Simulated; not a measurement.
Problem. ZrPbO₃ (cubic perovskite, Pm-3m) is relaxed with the unnamed program at the PBEsol level (PAW). What lattice parameters of the conventional cell result?

Solution. a = 4.141 Å.

Problem. Is it a metal or does it have a gap at this level?

Solution. A gap of 2.34 eV.

The first step of the workflow began from a Materials Project structure, measured or hypothetical; the Crystallography Open Database copy checked does not list it. COD files the formula under space group No. 38, 55, so this cell is another polymorph or a model. Whether it is the stable phase at ambient conditions was not checked. Symmetry was held in the PBEsol relaxation. At this level the phase is dynamically unstable (imaginary phonons). No spin polarisation was allowed. Scalar-relativistic: spin–orbit coupling is off unless named, which matters more the heavier the elements.

Potentials: the later of the program's two PAW sets.
